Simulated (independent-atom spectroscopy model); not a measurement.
## X-ray reflectivity of Sn / GaN

Simulated: specular X-ray reflectivity by Parratt recursion with Névot-Croce roughness and Henke factors; no beam divergence or background; θ is the grazing angle of incidence, not 2θ. Photon energy 10000 eV; layers from the top.

```
layer  density (g/cm³)  thickness (nm)  roughness of its top (nm)
   Sn             7.09            13.3                       0.39
  GaN             6.15       substrate                       0.63
```

```
θ (°)  log₁₀ R
  0.1    -0.02
 0.15    -0.04
  0.2    -0.06
 0.25    -0.12
  0.3    -0.52
 0.35    -1.11
  0.4    -1.67
 0.45    -1.81
  0.5    -1.94
 0.55    -2.22
  0.6    -2.55
 0.65    -2.69
  0.7    -2.71
 0.75    -2.82
  0.8    -3.04
 0.85    -3.28
  0.9    -3.37
 0.95    -3.37
    1    -3.45
 1.05    -3.63
  1.1    -3.83
 1.15    -3.92
  1.2    -3.93
 1.25    -3.99
  1.3    -4.13
 1.35    -4.30
  1.4    -4.40
 1.45    -4.42
  1.5    -4.47
 1.55    -4.58
  1.6    -4.73
 1.65    -4.84
  1.7    -4.88
 1.75    -4.93
  1.8    -5.02
 1.85    -5.14
  1.9    -5.25
 1.95    -5.32
    2    -5.37
 2.05    -5.45
  2.1    -5.56
 2.15    -5.67
  2.2    -5.75
 2.25    -5.81
  2.3    -5.88
 2.35    -5.98
  2.4    -6.08
 2.45    -6.17
  2.5    -6.25
 2.55    -6.32
```

The reflectivity stays below one half from 0.3° on. Away from its ends the grid shows no minima deeper than 0.02 in log₁₀ R, and log₁₀ R is -6.3 at 2.55°.
